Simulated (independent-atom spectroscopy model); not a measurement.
Ba₃CeRu₂O₉: electron backscattering and penetration

Material: Ba₃CeRu₂O₉, density 6.528 g/cm³ (from a DFT-relaxed cell). Simulated by single-scattering Monte Carlo in a thick homogeneous target (6000 tracks per energy, so values carry statistical noise): Dirac partial-wave elastic cross sections of free atoms and continuous slowing down by the Joy-Luo formula, without straggling or secondary electrons. Tracks are followed down to 3 % of the beam energy or 100 eV, whichever is larger.

Beam tilt 30° from the normal.

```
beam (keV)  backscatter coefficient  mean exit energy / beam energy  depth holding 99 % of tracks (nm)  median deposition depth (nm)  radius holding 90 % of exits (nm)
         3                     0.37                            0.72                                 76                            21                                 39
         5                     0.38                            0.73                                160                            45                                 84
        10                     0.40                            0.73                                460                           130                                260
```

Run: 0.66 s of CPU time on 1 thread of Intel(R) Xeon(R) Processor @ 2.60GHz (shared host), peak memory 0.87 GiB.
